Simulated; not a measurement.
## Calculated quadrupolar parameters for Cs₃Tl₂Cl₉

The cell is a computed structure from the Materials Project (it need not be an observed phase), taken as it stands.

```
CELL_PARAMETERS angstrom
6.46674 3.73357 6.17938
-6.46674 3.73357 6.17938
0.00000 -7.46715 6.17938
ATOMIC_POSITIONS crystal
Cs 0.08786 0.41214 0.75000
Cs 0.75000 0.08786 0.41214
Cs 0.41214 0.75000 0.08786
Cs 0.91214 0.58786 0.25000
Cs 0.25000 0.91214 0.58786
Cs 0.58786 0.25000 0.91214
Tl 0.64918 0.64918 0.64918
Tl 0.35082 0.35082 0.35082
Tl 0.14918 0.14918 0.14918
Tl 0.85082 0.85082 0.85082
Cl 0.59389 0.90611 0.75000
Cl 0.75000 0.59389 0.90611
Cl 0.90611 0.75000 0.59389
Cl 0.40611 0.09389 0.25000
Cl 0.25000 0.40611 0.09389
Cl 0.09389 0.25000 0.40611
Cl 0.41605 0.58694 0.76406
Cl 0.76406 0.41605 0.58694
Cl 0.58694 0.76406 0.41605
Cl 0.58395 0.41306 0.23594
Cl 0.23594 0.58395 0.41306
Cl 0.41306 0.23594 0.58395
Cl 0.26406 0.08694 0.91605
Cl 0.08694 0.91605 0.26406
Cl 0.91605 0.26406 0.08694
Cl 0.73594 0.91306 0.08395
Cl 0.91306 0.08395 0.73594
Cl 0.08395 0.73594 0.91306
```

Sites (sets of like atoms) are named by element and the number of their first atom in this list.

All values are calculated (DFT, PBE, plane waves and PAW, scalar-relativistic, 420 eV cutoff, Γ-centred 3×3×3 k-points, Fermi–Dirac smearing 0.02 eV), not measured.

Conventions: |V_zz| ≥ |V_yy| ≥ |V_xx|, η = (V_xx − V_yy)/V_zz, C_Q = eQV_zz/h. Directions are in the Cartesian axes of the cell vectors above, for the atom listed; none is given where the gradient is under 0.02 or η is above 0.95.

Question: Give the quadrupolar parameters of the distinct sites.

Answer: 

```json
{"site": "Cs", "first atom": "1", "first shell": "12 Cl at 3.66–3.83 Å", "V_zz (10²¹ V/m²)": "1.23", "η": "0.66", "direction of V_zz (x, y, z)": "0.00 -0.46 0.89"}
{"site": "Tl", "first atom": "7", "first shell": "6 Cl at 2.51–2.75 Å", "V_zz (10²¹ V/m²)": "11.39", "η": "0.00", "direction of V_zz (x, y, z)": "0.00 0.00 1.00"}
{"site": "Cl11", "first atom": "11", "first shell": "2 Tl at 2.75 Å, angle 86°", "V_zz (10²¹ V/m²)": "-10.12", "η": "0.15", "direction of V_zz (x, y, z)": "0.00 1.00 -0.01"}
{"site": "Cl17", "first atom": "17", "first shell": "1 Tl at 2.51 Å", "V_zz (10²¹ V/m²)": "18.22", "η": "0.08", "direction of V_zz (x, y, z)": "0.44 0.79 0.43"}
```

An axis of threefold or higher order runs through Tl, so V_zz lies along it and η is zero. At Cl11 V_zz stands upright on the plane of its two bonds (within 1°). At Cl17 V_zz points along its bond to Tl (within 1°).

Spin–orbit coupling is left out, which by the program's warning shifts gradients at and beside heavy atoms such as Tl by some per cent, and by up to a factor of two.

The run took 3.8 min of wall time (2.8 min of CPU time) and 2 GiB at its peak, on 2 threads of Intel Xeon Processor @ 2.50GHz (Skylake/Cascade Lake) (x86_64; 62 cores open to the job, memory cap 5.0 GiB, no GPU), a shared host with a load of 0.9 a core.
